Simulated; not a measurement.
# ErAs: energy against volume and a worked fit

```cif
data_structure
_symmetry_space_group_name_H-M 'P 1'
_symmetry_Int_Tables_number 1
_cell_length_a 4.0531
_cell_length_b 4.0531
_cell_length_c 4.0531
_cell_angle_alpha 60.000
_cell_angle_beta 60.000
_cell_angle_gamma 60.000
_cell_volume 47.08
loop_
_atom_site_label
_atom_site_type_symbol
_atom_site_fract_x
_atom_site_fract_y
_atom_site_fract_z
_atom_site_occupancy
Er1 Er 0.00000 0.00000 0.00000 1
As1 As 0.50000 0.50000 0.50000 1
```

The cell was scaled at fixed shape and fractions and run with an electronic-structure code, all-electron LAPW, scalar-relativistic; r2SCAN, k mesh 8 × 8 × 8 on the cell of 2 atoms, fermi-dirac occupations of 0.05 eV, collinear spin, ferromagnetic start, no spin-orbit coupling. Energies are those that the program minimises, any entropy of the smearing included. The magnetic state is the one that the start led to, which needn't be the lowest. Plain semilocal runs treat an open f shell poorly.

| V (Å³/atom) | energy over the lowest row (meV/atom) |
| --- | --- |
| 22.1287 | 34.80 |
| 22.5995 | 17.66 |
| 23.0704 | 6.51 |
| 23.5412 | ? |
| 24.0120 | 0.00 |
| 24.4828 | 3.58 |
| 24.9537 | 11.14 |

Q: Fit the third-order Birch-Murnaghan form, give V0, B0 and B′, and predict the energy left open.

A: With y = (V0/V)^(2/3), E = E0 + (9 V0 B0/16) [(y - 1)³ B′ + (y - 1)² (6 - 4y)]. Least squares through the rows shown give V0 = 23.8585 Å³/atom, E0 = -0.24 meV, B0 = 78.50 GPa (1 eV/Å³ = 160.218 GPa) and B′ = 4.25, with a largest miss of 0.01 meV. At V = 23.5412 the form with these constants gives 0.82 meV; the run gave 0.81 meV an atom.

Timing: the r2SCAN equation of state behind this (2 atoms in its input) took 15 min (wall time) on 2 threads of Intel Xeon Platinum 8488C (Sapphire Rapids). The host was shared with other jobs. The program was a development build.
